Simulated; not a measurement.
Input:

Input:
```yaml
crystal:
  lattice:
    - [4.152568554, 0.0, 0.0]
    - [-2.076284277, 3.5962298587, 0.0]
    - [0.0, 0.0, 13.5970253985]
  atoms:
    - { symbol: In, position: [0.6666666667, 0.3333333333, 0.9999954048] }
    - { symbol: P, position: [0.6666666667, 0.3333333333, 0.187712762] }
    - { symbol: In, position: [0.0, 0.0, 0.2501168378] }
    - { symbol: P, position: [0.0, 0.0, 0.4371749954] }
    - { symbol: In, position: [0.3333333333, 0.6666666667, 0.4999954048] }
    - { symbol: P, position: [0.3333333333, 0.6666666667, 0.687712762] }
    - { symbol: In, position: [0.0, 0.0, 0.7501168378] }
    - { symbol: P, position: [0.0, 0.0, 0.9371749954] }
kpoints:
  mp_grid: { grid: [6, 6, 2] }
  band_path:
    path:
      - [[0.0, 0.0, 0.0], [0.5, 0.0, 0.0], [0.3333333333, 0.3333333333, 0.0], [0.0, 0.0, 0.0], [0.0, 0.0, 0.5], [0.5, 0.0, 0.5], [0.3333333333, 0.3333333333, 0.5], [0.0, 0.0, 0.5]]  # Γ-M-K-Γ-A-L-H-A
      - [[0.5, 0.0, 0.5], [0.5, 0.0, 0.0]]  # L-M
      - [[0.3333333333, 0.3333333333, 0.5], [0.3333333333, 0.3333333333, 0.0]]  # H-K
      - [VBM, CBM]
    npoints: 8
basis: { xc_grid: 2 }
hamiltonian:
  xc: pbesol
  pseudopotentials: { paw: { folder: ./paw }, kind: paw_fr }
magnetization: { noncollinear: true, spin_orbit: true }
scf:
  n_extra_bands: 16
  convergence: { dr2_threshold: 0.0000000001 }
  occupations: { method: gaussian, width: 0.01 }
checkpoint: { write: soc.run }
output: { eigenvalues: true }
```

Output (shortened):

```
Pseudopotential: In, paw, valence charge 13
Pseudopotential: P, paw, valence charge 5
Functional definition: PBEsol
non-collinear run that drives no moment, with spin-orbit …
Crystal: 8 atoms, lattice volume = 203.052 Å³
Basis set: ecut = 420 eV, 3903 PW (Γ), exchange–correlation on 60×60×192 points (8 copies of the dense FFT grid, shifted against one another)
Bands: 88, of which v1, the nominal top of the filled ones, is band 72 counted from 1 (71 counted from 0)
Symmetry: 12 space group operations + 12 with time reversal
k-points: 14 of 72
Projection manifold: j_resolved (fully-relativistic pseudo-atomic orbitals)
SCF iter   1: F=—  HF=-25072.053328 eV  |F-HF|=—  |Δ(HF+E_count)|=         —  Δρ=3.29e-2  dr2=3.03e0  dr2_m=0.00e0 (ungated)  ethr=3.10e-3  |M|=0.00e0 ∫|m|=0.00e0 μB  |m|>n=0.0e0 m-floor=0.0e0 τ_xc=0.0e0  β_m=0.30  ⟨swp⟩=7.2  Hψ=6508  notcnv=0  defer=5
preconditioner: auto → Resta (q_TF=auto, 2.295 Å⁻¹)
spin=Noncollinear: Resta preconditioning applied to the charge; magnetization (m_x, m_y, m_z) channels mix plain (no charge-response kernel on spin).
SCF iter   2: F=—  HF=-25071.511517 eV  |F-HF|=—  |Δ(HF+E_count)|=   5.42e-1  Δρ=2.33e-2  dr2=1.30e0  dr2_m=0.00e0 (ungated)  ethr=3.10e-3  |M|=0.00e0 ∫|m|=0.00e0 μB  |m|>n=0.0e0 m-floor=0.0e0 τ_xc=0.0e0  β_m=0.57  ⟨swp⟩=1.9  Hψ=1492  notcnv=0  defer=128
SCF iter   3: F=—  HF=-25071.187131 eV  |F-HF|=—  |Δ(HF+E_count)|=   3.24e-1  Δρ=5.00e-3  dr2=5.34e-2  dr2_m=0.00e0 (ungated)  ethr=1.81e-3  |M|=0.00e0 ∫|m|=0.00e0 μB  |m|>n=0.0e0 m-floor=0.0e0 τ_xc=0.0e0  β_m=0.71  ⟨swp⟩=2.5  Hψ=1602  notcnv=0  defer=128
SCF iter   4: F=—  HF=-25071.184521 eV  |F-HF|=—  |Δ(HF+E_count)|=   2.61e-3  Δρ=9.41e-4  dr2=3.13e-3  dr2_m=0.00e0 (ungated)  ethr=7.42e-5  |M|=0.00e0 ∫|m|=0.00e0 μB  |m|>n=0.0e0 m-floor=0.0e0 τ_xc=0.0e0  β_m=0.85  ⟨swp⟩=2.6  Hψ=1647  notcnv=0  defer=128
SCF iter   5: F=—  HF=-25071.186702 eV  |F-HF|=—  |Δ(HF+E_count)|=   2.18e-3  Δρ=3.71e-4  dr2=2.76e-4  dr2_m=0.00e0 (ungated)  ethr=4.35e-6  |M|=0.00e0 ∫|m|=0.00e0 μB  |m|>n=0.0e0 m-floor=0.0e0 τ_xc=0.0e0  β_m=0.92  ⟨swp⟩=2.6  Hψ=1752  notcnv=0  defer=128
SCF iter   6: F=—  HF=-25071.186993 eV  |F-HF|=—  |Δ(HF+E_count)|=   2.91e-4  Δρ=5.99e-5  dr2=7.81e-6  dr2_m=0.00e0 (ungated)  ethr=3.83e-7  |M|=0.00e0 ∫|m|=0.00e0 μB  |m|>n=0.0e0 m-floor=0.0e0 τ_xc=0.0e0  β_m=0.96  ⟨swp⟩=2.4  Hψ=1850  notcnv=0  defer=128
SCF iter   7: F=—  HF=-25071.187004 eV  |F-HF|=—  |Δ(HF+E_count)|=   1.14e-5  Δρ=1.84e-5  dr2=1.43e-6  dr2_m=0.00e0 (ungated)  ethr=1.08e-8  |M|=0.00e0 ∫|m|=0.00e0 μB  |m|>n=0.0e0 m-floor=0.0e0 τ_xc=0.0e0  β_m=0.95  ⟨swp⟩=3.6  Hψ=2422  notcnv=0  defer=128
SCF iter   8: F=—  HF=-25071.186910 eV  |F-HF|=—  |Δ(HF+E_count)|=   9.50e-5  Δρ=6.04e-6  dr2=1.33e-7  dr2_m=0.00e0 (ungated)  ethr=1.98e-9  |M|=0.00e0 ∫|m|=0.00e0 μB  |m|>n=0.0e0 m-floor=0.0e0 τ_xc=0.0e0  β_m=0.98  ⟨swp⟩=2.0  Hψ=1652  notcnv=0  defer=128
SCF iter  12: F=-25071.186910 eV  HF=-25071.186910 eV  |F-HF|=2.55e-11  |Δ(HF+E_count)|=  6.18e-11  Δρ=6.90e-8  dr2=1.23e-11  dr2_m=0.00e0 (ungated)  ethr=1.00e-12  |M|=0.00e0 ∫|m|=0.00e0 μB  |m|>n=0.0e0 m-floor=0.0e0 τ_xc=0.0e0  ⟨swp⟩=3.0  Hψ=2841  notcnv=0
SCF 1 converged in 12 iterations: F = -25071.186910 eV  dr2 = 1.23e-11
NSCF: frozen V_eff on 28 k-points
NSCF: frozen V_eff on 28 k-points
NSCF: frozen V_eff on 17 k-points
NSCF: frozen V_eff on 9 k-points
NSCF: frozen V_eff on 3 k-points
NSCF: frozen V_eff on 3 k-points
NSCF: frozen V_eff on 3 k-points
NSCF: frozen V_eff on 3 k-points
NSCF: frozen V_eff on 3 k-points
NSCF: frozen V_eff on 84 k-points
SCF converged after 12 iterations
Magnetization: |M| = 0.0000 μB,  M = (+0.0000, +0.0000, +0.0000) μB
Absolute magnetization: 0.0000 μB (∫|m|)
  site 0: m = (+0.0000, +0.0000, +0.0000) μB, |m| = 0.0000 μB  (R = 1.05 Å)
  site 1: m = (+0.0000, +0.0000, +0.0000) μB, |m| = 0.0000 μB  (R = 1.05 Å)
  site 2: m = (+0.0000, +0.0000, +0.0000) μB, |m| = 0.0000 μB  (R = 1.05 Å)
  site 3: m = (+0.0000, +0.0000, +0.0000) μB, |m| = 0.0000 μB  (R = 1.05 Å)
  site 4: m = (+0.0000, +0.0000, +0.0000) μB, |m| = 0.0000 μB  (R = 1.05 Å)
  site 5: m = (+0.0000, +0.0000, +0.0000) μB, |m| = 0.0000 μB  (R = 1.05 Å)
  site 6: m = (+0.0000, +0.0000, +0.0000) μB, |m| = 0.0000 μB  (R = 1.05 Å)
  site 7: m = (+0.0000, +0.0000, +0.0000) μB, |m| = 0.0000 μB  (R = 1.05 Å)
Free energy (F): -25071.186910 eV
Harris-Foulkes:  -25071.186910 eV  (|F-HF|=2.55e-11)
Internal energy: -25071.186910 eV  (E = F + TS)
E sigma→0 (E₀):  -25071.186910 eV
Fermi energy:    7.159028 eV
--- Per-component energies (eV) ---
  E_band       = -219.161444
  E_kinetic    = 1149.923765
  E_local      = -5353.069796  (includes V_loc(G=0)·N_el)
  E_nonlocal   = 1445.279415
  E_hartree    = 2142.049620
  E_xc         = -853.451650
  E_vxc        = -600.543001  (∫ρ·V_xc dr)
  E_paw        = -18736.524914  (= ΣΔE_a)
  E_vpaw       = -1144.851489  (= ΣTr[D̂ρ^β])
  E_aug_tail   = 0.000526  (compensation charges beyond the density's cutoff)
  E_ewald      = -4866.533592
  E_core_change = 1.139718  (= ΣΔE_core)
  E_smearing   =  0.000000  (= −TS)
  E_closure    =  0.000000  (closes the sum)
  Σ components = -25071.186910   (vs F -25071.186910, Δ=0.00e0)
  [band-id]    e_kinetic+e_local+e_nonlocal+2·e_hartree+e_vxc+e_vpaw+e_augmentation_tail = -219.161341   (vs E_band -219.161444, Δ=1.03e-4)
--- Band table (eV; the first three rows and the last of 14) ---
  k-point 0: bands = ["-7.7892", "-7.7892", "-7.7772", "-7.7772", "-7.7735", "-7.7735", "-7.7686", "-7.7686", "-7.7651", "-7.7651", "-7.7647", "-7.7647", "-7.7574", "-7.7574", "-7.7532", "-7.7532", "-6.9931", "-6.9931", "-6.9930", "-6.9930", "-6.9829", …
  k-point 1: bands = ["-7.7849", "-7.7849", "-7.7849", "-7.7849", "-7.7676", "-7.7676", "-7.7676", "-7.7676", "-7.7670", "-7.7670", "-7.7670", "-7.7670", "-7.7550", "-7.7550", "-7.7550", "-7.7550", "-6.9933", "-6.9933", "-6.9933", "-6.9933", "-6.9799", …
  k-point 2: bands = ["-7.8254", "-7.8016", "-7.7978", "-7.7828", "-7.7815", "-7.7786", "-7.7702", "-7.7692", "-7.7663", "-7.7586", "-7.7518", "-7.7472", "-7.7442", "-7.7442", "-7.7417", "-7.7309", "-7.0507", "-7.0219", "-7.0131", "-6.9888", "-6.9774", …
  k-point 13: bands = ["-7.8459", "-7.8459", "-7.8341", "-7.8341", "-7.8063", "-7.8063", "-7.7614", "-7.7614", "-7.7428", "-7.7428", "-7.7297", "-7.7297", "-7.7163", "-7.7163", "-7.7099", "-7.7099", "-7.1057", "-7.1057", "-7.0274", "-7.0274", "-6.9627", …
```

Cost: very roughly 12 core-minutes on shared cores.

Space group P6_3mc. The start of the workflow was typed in or built on a structure type; the Crystallography Open Database copy checked does not list it. It is not the phase usual at ambient conditions (space group No. 216). Symmetry was held in the PBEsol relaxation; its stability against distortions is not shown here.

Potentials: the earlier of the program's two PAW sets. The files were generated under PBE; for other functionals the program regenerates the frozen cores, and for LDA and PBEsol the local potential too.

The program is a plane-wave DFT code.
